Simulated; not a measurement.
Sn₃Pd:
```
Sn3Pd
1.0
    4.51290     0.00000     0.00000
    0.00000     4.51290     0.00000
    0.00000     0.00000     4.51290
Pd Sn
1 3
Direct
  0.00000   0.00000   0.00000
  0.00000   0.50000   0.50000
  0.50000   0.00000   0.50000
  0.50000   0.50000   0.00000
```

Relaxed with r²SCAN. Special points in fractions of this cell's reciprocal vectors: Γ (0.000, 0.000, 0.000); X (0.000, 0.500, 0.000); M (0.500, 0.500, 0.000); R (0.500, 0.500, 0.500).

List the band energies nearest the Fermi level at these points for plane-wave PAW r²SCAN.

In eV from the Fermi level; about four levels below and three above (degenerate sets whole), none deeper than 8.9 eV; … stands for higher levels left out; points with the same levels are listed once.

| k | below | above |
|---|---|---|
| Γ | -2.45 -2.45 -2.45 -1.43 -1.43 | 0.75 3.01 3.01 3.01 |
| X | -0.36 -0.36 -0.21 -0.21 | 0.54 1.00 2.28 |
| M | -3.11 -3.11 -2.30 -2.09 -2.06 | 0.14 0.15 1.35 1.35 |
| R | -1.63 -1.63 -1.63 -0.50 | 7.47 7.47 … |

Space group Pm-3m (Cu3Au type). This cell is hypothetical: the workflow started from an entry of the Crystallography Open Database (COD) for atokite, which is Pd₃Sn, with Pd and Sn swapped on their sites. Symmetry was held in the r²SCAN relaxation; whether a distortion lowers the energy is not shown. The run is not spin-polarised. The volume grew by 46 % in the relaxation, since the starting cell was that of Pd₃Sn. Scalar-relativistic: spin–orbit coupling is off unless named, which matters more the heavier the elements.

Potentials: the later of the program's two PAW sets.
